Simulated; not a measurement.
Input:

Input:
```yaml
crystal:
  lattice:
    - [3.974467664, 0.0, 0.0]
    - [-1.987233832, 3.4419899635, 0.0]
    - [0.0, 0.0, 5.1648441866]
  atoms:
    - { symbol: Ni, position: [0.0, 0.0, 0.0] }
    - { symbol: Ni, position: [0.0, 0.0, 0.5] }
    - { symbol: Sb, position: [0.3333333333, 0.6666666667, 0.25] }
    - { symbol: Sb, position: [0.6666666667, 0.3333333333, 0.75] }
kpoints:
  mp_grid: { grid: [12, 12, 8] }
basis: { xc_grid: 2 }
hamiltonian:
  xc: pbe
  pseudopotentials: { kind: paw }
scf:
  occupations: { method: gaussian, width: 0.05 }
relax:
  f_tol: 0.01
  max_steps: 60
  cell: { stress_tol: 0.015 }
output: { eigenvalues: true }
```

Output (shortened):

```
Pseudopotential: Ni, paw, valence charge 18
Pseudopotential: Sb, paw, valence charge 15
Functional definition: PBE
Crystal: 4 atoms, lattice volume = 70.655 Å³
Basis set: ecut = 420 eV, 1409 PW (Γ), exchange–correlation on 54×54×72 points (8 copies of the dense FFT grid, shifted against one another)
Bands: 40, of which v1, the nominal top of the filled ones, is band 33 counted from 1 (32 counted from 0)
Symmetry: 24 space group operations
Space group: P63/mmc (ITA 194), of the structure as read, at distance tolerance 4.1e-5 Å
k-points: 95 of 1152
SCF iter   1: F=—  HF=-24649.458709 eV  |F-HF|=—  |Δ(HF+E_count)|=         —  Δρ=5.75e-3  dr2=1.34e-2  ethr=1.77e-3  ⟨swp⟩=6.6  Hψ=15177  notcnv=0  defer=4
preconditioner: auto → Kerker (q_TF=auto, 2.697 Å⁻¹)
SCF iter   2: F=—  HF=-24649.457581 eV  |F-HF|=—  |Δ(HF+E_count)|=   1.13e-3  Δρ=1.97e-3  dr2=1.79e-3  ethr=2.04e-5  ⟨swp⟩=2.0  Hψ=6849  notcnv=0  defer=48
SCF iter   3: F=—  HF=-24649.457456 eV  |F-HF|=—  |Δ(HF+E_count)|=   1.25e-4  Δρ=7.09e-4  dr2=3.97e-4  ethr=2.71e-6  ⟨swp⟩=1.1  Hψ=3622  notcnv=0  defer=48
SCF iter   4: F=—  HF=-24649.457443 eV  |F-HF|=—  |Δ(HF+E_count)|=   1.36e-5  Δρ=1.40e-4  dr2=2.00e-5  ethr=6.01e-7  ⟨swp⟩=1.5  Hψ=3786  notcnv=0  defer=48
SCF iter   5: F=—  HF=-24649.457430 eV  |F-HF|=—  |Δ(HF+E_count)|=   1.25e-5  Δρ=5.42e-5  dr2=1.33e-6  ethr=3.03e-8  ⟨swp⟩=2.0  Hψ=5069  notcnv=0  defer=48
SCF iter   6: F=—  HF=-24649.457430 eV  |F-HF|=—  |Δ(HF+E_count)|=   1.65e-7  Δρ=1.08e-5  dr2=1.04e-7  ethr=2.02e-9  ⟨swp⟩=2.0  Hψ=5250  notcnv=0  defer=48
SCF iter   7: F=-24649.457430 eV  HF=-24649.457430 eV  |F-HF|=3.33e-9  |Δ(HF+E_count)|=   6.16e-9  Δρ=3.10e-6  dr2=3.29e-9  ethr=1.52e-10  ⟨swp⟩=8.0  Hψ=16373  notcnv=0
SCF 1 converged in 7 iterations: F = -24649.457430 eV  dr2 = 3.29e-9
relax step   1: F+E_penalty+E_count = -24649.45742986 eV  Δ(F+E_penalty+E_count) = +0.000e0 eV  max|allowed force component| = 9.252e-18 eV/Å  Δτ_max = 0.0000 Å  P = -0.135 GPa  Ω = 70.655 Å³  (7 SCF iters, dr2 threshold 1.00e-7 eV, accepted)
Crystal: 4 atoms, lattice volume = 70.555 Å³
iter 1 solved again at ethr=6.79e-8 eV; its pass at ethr=3.10e-3 eV (dr2=4.48e-5 eV) is discarded
SCF iter   1: F=—  HF=-24649.457538 eV  |F-HF|=—  |Δ(HF+E_count)|=         —  Δρ=2.16e-4  dr2=4.75e-5  ethr=6.79e-8  ⟨swp⟩=2.0  Hψ=16600  notcnv=0
preconditioner: auto → Kerker (q_TF=auto, 2.698 Å⁻¹)
SCF iter   2: F=—  HF=-24649.457521 eV  |F-HF|=—  |Δ(HF+E_count)|=   1.72e-5  Δρ=1.05e-4  dr2=1.60e-5  ethr=6.79e-8  ⟨swp⟩=1.0  Hψ=3800  notcnv=0
SCF iter   3: F=—  HF=-24649.457517 eV  |F-HF|=—  |Δ(HF+E_count)|=   3.14e-6  Δρ=4.32e-5  dr2=1.91e-6  ethr=2.42e-8  ⟨swp⟩=1.3  Hψ=3841  notcnv=0
SCF iter   4: F=—  HF=-24649.457517 eV  |F-HF|=—  |Δ(HF+E_count)|=   2.38e-7  Δρ=1.65e-5  dr2=1.30e-7  ethr=2.90e-9  ⟨swp⟩=2.0  Hψ=4524  notcnv=0
iter 5 did not close the SCF: its close was put off for the readings that it lacked (scf_convergence_deferred on its scf_iter line)
SCF iter   5: F=-24649.457517 eV  HF=-24649.457517 eV  |F-HF|=1.30e-9  |Δ(HF+E_count)|=   9.52e-9  Δρ=3.36e-6  dr2=9.97e-9  ethr=1.96e-10  ⟨swp⟩=2.4  Hψ=5357  notcnv=0
SCF iter   6: F=-24649.457517 eV  HF=-24649.457517 eV  |F-HF|=6.91e-10  |Δ(HF+E_count)|=   2.39e-9  Δρ=1.46e-6  dr2=2.28e-9  ethr=1.51e-11  ⟨swp⟩=2.0  Hψ=12093  notcnv=0
SCF 2 converged in 6 iterations: F = -24649.457517 eV  dr2 = 2.28e-9
relax step   2: F+E_penalty+E_count = -24649.45751727 eV  Δ(F+E_penalty+E_count) = -8.741e-5 eV  max|allowed force component| = 1.388e-17 eV/Å  Δτ_max = 0.0000 Å  P = +0.024 GPa  Ω = 70.555 Å³  energy of the carried Pulay correction = +3.830e-5 eV  (6 SCF …
Crystal: 4 atoms, lattice volume = 70.569 Å³
iter 1 solved again at ethr=1.74e-9 eV; its pass at ethr=3.10e-3 eV (dr2=1.15e-6 eV) is discarded
SCF iter   1: F=—  HF=-24649.457528 eV  |F-HF|=—  |Δ(HF+E_count)|=         —  Δρ=4.55e-5  dr2=1.15e-6  ethr=1.74e-9  ⟨swp⟩=2.0  Hψ=16506  notcnv=0
preconditioner: auto → Kerker (q_TF=auto, 2.698 Å⁻¹)
SCF iter   2: F=—  HF=-24649.457515 eV  |F-HF|=—  |Δ(HF+E_count)|=   1.24e-5  Δρ=1.98e-5  dr2=2.66e-7  ethr=1.74e-9  ⟨swp⟩=1.0  Hψ=3800  notcnv=0
SCF iter   3: F=—  HF=-24649.457515 eV  |F-HF|=—  |Δ(HF+E_count)|=   4.70e-8  Δρ=7.86e-6  dr2=5.01e-8  ethr=4.04e-10  ⟨swp⟩=1.0  Hψ=3800  notcnv=0
iter 4 did not close the SCF: its close was put off for the readings that it lacked (scf_convergence_deferred on its scf_iter line)
SCF iter   4: F=-24649.457515 eV  HF=-24649.457515 eV  |F-HF|=2.69e-10  |Δ(HF+E_count)|=   5.85e-9  Δρ=2.22e-6  dr2=2.73e-9  ethr=7.59e-11  ⟨swp⟩=2.0  Hψ=4368  notcnv=0
iter 5 did not close the SCF: its close was put off for the readings that it lacked (scf_convergence_deferred on its scf_iter line)
SCF iter   5: F=-24649.457515 eV  HF=-24649.457515 eV  |F-HF|=3.64e-11  |Δ(HF+E_count)|=  5.46e-11  Δρ=5.19e-7  dr2=1.76e-10  ethr=4.13e-12  ⟨swp⟩=2.4  Hψ=6631  notcnv=0
SCF iter   6: F=-24649.457515 eV  HF=-24649.457515 eV  |F-HF|=2.18e-11  |Δ(HF+E_count)|=  5.82e-11  Δρ=2.03e-7  dr2=4.11e-11  ethr=1.00e-12  ⟨swp⟩=2.1  Hψ=11418  notcnv=0
SCF 3 converged in 6 iterations: F = -24649.457515 eV  dr2 = 4.11e-11
relax step   3: F+E_penalty+E_count = -24649.45751515 eV  Δ(F+E_penalty+E_count) = +2.116e-6 eV  max|allowed force component| = 3.701e-17 eV/Å  Δτ_max = 0.0000 Å  P = +0.002 GPa  Ω = 70.569 Å³  energy of the carried Pulay correction = +3.311e-5 eV  (6 SCF …
Crystal: 4 atoms, lattice volume = 70.569 Å³
iter 1 solved again at ethr=1.24e-7 eV; its pass at ethr=3.10e-3 eV (dr2=8.20e-5 eV) is discarded
SCF iter   1: F=—  HF=-24649.457494 eV  |F-HF|=—  |Δ(HF+E_count)|=         —  Δρ=1.95e-6  dr2=9.12e-10  ethr=1.24e-7  ⟨swp⟩=3.1  Hψ=25965  notcnv=0
preconditioner: auto → Kerker (q_TF=auto, 2.698 Å⁻¹)
SCF iter   2: F=—  HF=-24649.457483 eV  |F-HF|=—  |Δ(HF+E_count)|=   1.15e-5  Δρ=1.63e-6  dr2=9.90e-10  ethr=1.38e-12  ⟨swp⟩=3.7  Hψ=10671  notcnv=0
SCF iter   3: F=—  HF=-24649.457483 eV  |F-HF|=—  |Δ(HF+E_count)|=  2.91e-11  Δρ=3.44e-7  dr2=4.19e-11  ethr=1.38e-12  ⟨swp⟩=1.0  Hψ=3801  notcnv=0
SCF iter   4: F=—  HF=-24649.457483 eV  |F-HF|=—  |Δ(HF+E_count)|=    0.00e0  Δρ=9.01e-8  dr2=5.23e-12  ethr=1.00e-12  ⟨swp⟩=1.0  Hψ=3800  notcnv=0
iter 5 did not close the SCF: its close was put off for the readings that it lacked (scf_convergence_deferred on its scf_iter line)
SCF iter   5: F=-24649.457483 eV  HF=-24649.457483 eV  |F-HF|=0.00e0  |Δ(HF+E_count)|=  7.28e-12  Δρ=4.41e-8  dr2=1.77e-12  ethr=1.00e-12  ⟨swp⟩=1.0  Hψ=3800  notcnv=0
iter 6 did not close the SCF: its close was put off for the readings that it lacked (scf_convergence_deferred on its scf_iter line)
SCF iter   6: F=-24649.457483 eV  HF=-24649.457483 eV  |F-HF|=1.09e-11  |Δ(HF+E_count)|=    0.00e0  Δρ=2.14e-8  dr2=3.35e-13  ethr=1.00e-12  ⟨swp⟩=1.0  Hψ=3800  notcnv=0
iter 7 did not close the SCF: its close was put off for the readings that it lacked (scf_convergence_deferred on its scf_iter line)
SCF iter   7: F=-24649.457483 eV  HF=-24649.457483 eV  |F-HF|=7.28e-12  |Δ(HF+E_count)|=    0.00e0  Δρ=3.96e-9  dr2=1.21e-14  ethr=1.00e-12  ⟨swp⟩=1.0  Hψ=3800  notcnv=0
iter 8 did not close the SCF: its close was put off for the readings that it lacked (scf_convergence_deferred on its scf_iter line)
SCF iter   8: F=-24649.457483 eV  HF=-24649.457483 eV  |F-HF|=3.64e-12  |Δ(HF+E_count)|=  7.28e-12  Δρ=1.59e-9  dr2=1.95e-15  ethr=1.00e-12  ⟨swp⟩=1.0  Hψ=3800  notcnv=0
SCF iter   9: F=-24649.457483 eV  HF=-24649.457483 eV  |F-HF|=0.00e0  |Δ(HF+E_count)|=  7.28e-12  Δρ=3.70e-10  dr2=1.44e-16  ethr=1.00e-12  ⟨swp⟩=2.2  Hψ=10813  notcnv=0
SCF 4 converged in 9 iterations: F = -24649.457483 eV  dr2 = 1.44e-16
relax step   4: F+E_penalty+E_count = -24649.45748276 eV  Δ(F+E_penalty+E_count) = +3.240e-5 eV  max|allowed force component| = 1.850e-17 eV/Å  Δτ_max = 0.0000 Å  P = +0.002 GPa  Ω = 70.569 Å³  stress off target by 4.68e-3 GPa  SCF on the basis re-selected at …
basis re-selected at this cell: Δ(F+E_penalty+E_count) = +3.240e-5 eV, ΔP = +0.000 GPa vs the last step
the relaxation is at rest under the 24 symmetry operations that the run kept from its start: a minimum is not shown …
SCF converged after 9 iterations
Stability not checked: this state was not tested for a lower state beside it, because too few of the mixer's solves of this state at the end of the SCF gave a …
Free energy (F): -24649.457483 eV
Harris-Foulkes:  -24649.457483 eV  (|F-HF|=0.00e0)
Internal energy: -24649.455305 eV  (E = F + TS)
E sigma→0 (E₀):  -24649.456394 eV
Entropy (-TS):   -0.002177 eV (-0.544 meV/atom)
Fermi energy:    14.729703 eV
--- Per-component energies (eV) ---
  E_band       = -896.524366
  E_kinetic    = 985.892788
  E_local      = -11216.732269  (includes V_loc(G=0)·N_el)
  E_nonlocal   = 2007.705536
  E_hartree    = 4901.191338
  E_xc         = -447.433638
  E_vxc        = -412.760561  (∫ρ·V_xc dr)
  E_paw        = -12423.165496  (= ΣΔE_a)
  E_vpaw       = -2063.013562  (= ΣTr[D̂ρ^β])
  E_aug_tail   = 0.001026  (compensation charges beyond the density's cutoff)
  E_ewald      = -8456.914591
  E_smearing   = -0.002177  (= −TS)
  E_closure    = 0.000000  (closes the sum)
  Σ components = -24649.457483   (vs F -24649.457483, Δ=0.00e0)
  [band-id]    e_kinetic+e_local+e_nonlocal+2·e_hartree+e_vxc+e_vpaw+e_augmentation_tail = -896.524366   (vs E_band -896.524366, Δ=-5.81e-7)
--- Forces (eV/Å), atoms counted from 1 ---
  atom   1  Ni     0.00000000     0.00000000     0.00000000
  atom   2  Ni     0.00000000     0.00000000     0.00000000
  atom   3  Sb     0.00000000     0.00000000     0.00000000
  atom   4  Sb     0.00000000     0.00000000     0.00000000
  max |Σ_I F_I| component: 9.25e-18 eV/Å
--- Stress (GPa, compression-positive) ---
        0.004682       0.000000       0.000000
        0.000000       0.004682       0.000000
        0.000000       0.000000      -0.001896
  P = ⅓ Tr σ = 0.0025 GPa (0.025 kbar)
--- Band table (eV; the first three rows and the last of 95) ---
  k-point 0: bands = ["-88.5033", "-88.4963", "-48.9407", "-48.9407", "-48.9333", "-48.9333", "-48.9187", "-48.8387", "-14.5360", "-14.5360", "-14.5198", "-14.5047", "-14.4819", "-14.4819", "-14.4816", "-14.4816", "-14.4815", "-14.4815", "1.9449", "6.3405", …
  k-point 1: bands = ["-88.5031", "-88.4966", "-48.9404", "-48.9404", "-48.9336", "-48.9336", "-48.9156", "-48.8418", "-14.5349", "-14.5349", "-14.5192", "-14.5052", "-14.4900", "-14.4900", "-14.4807", "-14.4807", "-14.4754", "-14.4754", "2.0321", "5.8297", …
  k-point 2: bands = ["-88.5023", "-88.4974", "-48.9396", "-48.9396", "-48.9344", "-48.9344", "-48.9070", "-48.8505", "-14.5316", "-14.5316", "-14.5174", "-14.5067", "-14.4996", "-14.4996", "-14.4781", "-14.4781", "-14.4718", "-14.4718", "2.2927", "4.9322", …
  k-point 94: bands = ["-88.4998", "-88.4998", "-48.9373", "-48.9373", "-48.9372", "-48.9372", "-48.8787", "-48.8787", "-14.5279", "-14.5279", "-14.5129", "-14.5129", "-14.4884", "-14.4884", "-14.4741", "-14.4741", "-14.4739", "-14.4739", "5.2392", "5.2392", …
--- Relaxed structure (3 steps of the walk, 3 accepted, 1 SCFs on fresh bases) ---
  F+E_penalty+E_count = -24649.45748276 eV   max|allowed force component| = 1.850e-17 eV/Å   (the final SCF, on the basis selected at the relaxed cell)
  cell:  # Å, volume = 70.5689 Å³
    - [3.974086054048501, 0.0, 0.0]
    - [-1.9870430270242505, 3.4416594796314595, 0.0]
    - [0.0, 0.0, 5.159504172315902]
  atoms:
    - { symbol: Ni, position: [0.0, 0.0, 0.0] }
    - { symbol: Ni, position: [0.0, 0.0, 0.5] }
    - { symbol: Sb, position: [0.3333333333333333, 0.6666666666666667, 0.25] }
    - { symbol: Sb, position: [0.6666666666666666, 0.3333333333333333, 0.75] }
```

Cost: about 80 core-seconds (a rough figure) on shared cores.

Space group P6_3/mmc (NiAs type). Symmetry was held in the PBE relaxation. The run is not spin-polarised. Spin–orbit coupling is left out wherever it is not named.

Potentials: the later of the program's two PAW sets.

The program is a plane-wave DFT code.
